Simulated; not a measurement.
Mo2CH2O2:
```yaml
crystal:
  lattice:
    - [2.99377, 0.00000, 0.00000]
    - [-1.49688, 2.59268, 0.00000]
    - [0.00000, 0.00000, 41.00000]
  atoms:
    - { symbol: H, position: [0.00000, 0.00000, 0.41114] }
    - { symbol: O, position: [0.00000, 0.00000, 0.43502] }
    - { symbol: Mo, position: [0.66667, 0.33333, 0.47014] }
    - { symbol: C, position: [0.00000, 0.00000, 0.50000] }
    - { symbol: Mo, position: [0.33333, 0.66667, 0.52986] }
    - { symbol: O, position: [0.00000, 0.00000, 0.56498] }
    - { symbol: H, position: [0.00000, 0.00000, 0.58886] }
```
Free-standing layer in the xy plane with vacuum along z and no interaction between images.

Relaxed with PBE. Special points in fractions of this cell's reciprocal vectors: Γ (0.000, 0.000, 0.000); M (0.500, 0.000, 0.000); K (0.333, 0.333, 0.000).

Problem. List the band energies nearest the Fermi level at these points for PBE with spin–orbit coupling in a plane-wave PAW code.

Solution. In eV from the Fermi level; about four levels below and three above (degenerate sets whole), none deeper than 8.9 eV; points with the same levels are listed once.

```
k                    below                          above
-  -----------------------  -----------------------------
Γ  -0.38 -0.38 -0.28 -0.28            0.02 0.02 0.02 0.02
M  -4.06 -4.06 -4.04 -4.04            0.28 0.28 1.12 1.12
K  -1.65 -1.65 -1.54 -1.54  0.25 0.25 0.66 0.66 0.67 0.67
```

Space group P-3m1 (M2XT2 MXene (hcp sites)-type). The layer was typed in or built on a layer type; whether it exists free-standing was not checked. Symmetry was held in the PBE relaxation; whether a distortion lowers the energy is not shown. The run is not spin-polarised. No Hubbard U is applied.

Potentials: the later of the program's two PAW sets.
